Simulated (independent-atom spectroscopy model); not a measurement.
**X-ray reflectivity of In₂O₃ / GaAs**

Simulated: specular X-ray reflectivity by Parratt recursion with Névot-Croce roughness and Henke factors; no beam divergence or background; θ is the grazing angle of incidence, not 2θ. Photon energy 6930.3 eV; layers from the top.

```csv
layer,density (g/cm³),thickness (nm),roughness of its top (nm)
In₂O₃,6.67,5.53,0.47
GaAs,5.32,substrate,0.63
```

| θ (°) | log₁₀ R |
| --- | --- |
| 0.1 | -0.02 |
| 0.15 | -0.04 |
| 0.2 | -0.05 |
| 0.25 | -0.07 |
| 0.3 | -0.10 |
| 0.35 | -0.19 |
| 0.4 | -0.63 |
| 0.45 | -0.89 |
| 0.5 | -1.10 |
| 0.55 | -1.29 |
| 0.6 | -1.48 |
| 0.65 | -1.67 |
| 0.7 | -1.86 |
| 0.75 | -2.05 |
| 0.8 | -2.25 |
| 0.85 | -2.46 |
| 0.9 | -2.65 |
| 0.95 | -2.84 |
| 1 | -3.00 |
| 1.05 | -3.12 |
| 1.1 | -3.19 |
| 1.15 | -3.24 |
| 1.2 | -3.27 |
| 1.25 | -3.31 |
| 1.3 | -3.34 |
| 1.35 | -3.39 |
| 1.4 | -3.45 |
| 1.45 | -3.52 |
| 1.5 | -3.60 |
| 1.55 | -3.70 |
| 1.6 | -3.80 |
| 1.65 | -3.92 |
| 1.7 | -4.04 |
| 1.75 | -4.17 |
| 1.8 | -4.29 |
| 1.85 | -4.40 |
| 1.9 | -4.49 |
| 1.95 | -4.56 |
| 2 | -4.62 |
| 2.05 | -4.66 |

The reflectivity stays below one half from 0.4° on. Away from its ends the grid shows no minima deeper than 0.02 in log₁₀ R, and log₁₀ R is -4.7 at 2.05°.
